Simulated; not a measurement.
ZrPbO$_{3}$ (Amm2), random displacements

Level of theory: DFT LDA, scalar-relativistic, plane waves, PAW. The runs took a 420 eV cutoff, a Γ-centred 6×6×6 mesh and Gaussian smearing (0.05 eV). The mesh is coarse. Spin–orbit coupling is left out, which matters for the heavy elements here. No spin polarisation. Energies are free energies at this smearing, counted from the undisturbed cell; pressure is positive in compression.

The undisturbed cell (as given, not relaxed at this level, and it needn't be the usual structure):

```
Zr Pb O
1.0
     4.13400    0.00000    0.00000
     0.00000    2.94500    2.94850
     0.00000   -2.94500    2.94850
Zr Pb O
1 1 3
Direct
  0.50000 0.46900 0.46900
  0.00000 0.00000 0.00000
  0.50000 0.48200 0.96200
  0.50000 0.96200 0.48200
  0.00000 0.48000 0.48000
```

After a displacement of all atoms with no net shift and a strain of the cell, the run gives ΔE = 177.3 meV/atom; stress (xx, yy, zz, yz, xz, xy; compression positive) (7.97, -10.27, 4.33, 4.90, -3.12, -5.51) GPa; gap on the mesh 2.01 eV.

| atom | Fx (eV/Å) | Fy | Fz |
| --- | --- | --- | --- |
| Zr1 | -3.926 | -1.801 | -0.923 |
| Pb2 | 0.486 | 0.107 | 0.157 |
| O3 | 0.243 | -0.033 | -0.721 |
| O4 | -0.262 | 2.266 | 2.021 |
| O5 | 3.459 | -0.539 | -0.535 |

(1) Which displacements (Å, in the unstrained cell) and strain were applied?

Answers

(1)
```csv
atom,ux,uy,uz
Zr1,0.15,0.07,0.12
Pb2,-0.06,0.02,0.10
O3,-0.05,-0.20,-0.09
O4,0.01,0.09,-0.20
O5,-0.06,0.01,0.08
```
Strain (Voigt, engineering shear): (-0.0102, 0.0791, -0.0530, -0.0111, 0.0406, 0.0905).

Cost: 1 run of about 0.33 core-minutes, on Arm Neoverse V2 (shared hosts).